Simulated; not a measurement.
```yaml
crystal:
  lattice:
    - [-2.5517322008, 2.5517322008, 3.1305397488]
    - [2.5517322008, -2.5517322008, 3.1305397488]
    - [2.5517322008, 2.5517322008, -3.1305397488]
  atoms:
    - { symbol: Ra, position: [0.0, 0.0, 0.0] }
    - { symbol: H, position: [0.75, 0.25, 0.5] }
    - { symbol: H, position: [0.25, 0.75, 0.5] }
basis:
  ecutwfc: 600
  ecutrho_ratio: 5
kpoints:
  mp_grid: { grid: [6, 6, 6] }
hamiltonian:
  xc: pbe
scf:
  occupations: { method: gaussian, width: 0.05 }
output:
  forces: true
  stress: true
  eigenvalues: true
```

Task: What does this input ask for?

Result: It asks for a single-point calculation of RaH2 with PBE (scalar-relativistic), a cutoff of 600 eV (density cutoff 5 times that), a Γ-centred 6×6×6 mesh and Gaussian smearing of 0.05 eV, without spin polarisation. Forces, stress and eigenvalues are wanted.

Task: How large is the problem?

Result: 22 valence electrons, 2725 plane waves at Γ, 16 symmetry operations and 30 irreducible k-points; it took 7 SCF iterations in all.

Launched as:
```sh
dft run input.yaml --threads 2 --pin off --max-ram 3072MiB --backend cpu --events-out ev --progress --plain --runs-dir out
```

Task: About how long does the run take on 2 threads of Arm Neoverse V1, with other jobs on the host, and how much memory does it need?

Result: About 2.4 s, with a peak of 0.51 GiB.

The start was a prototype's sites filled with these elements, not a measured cell.
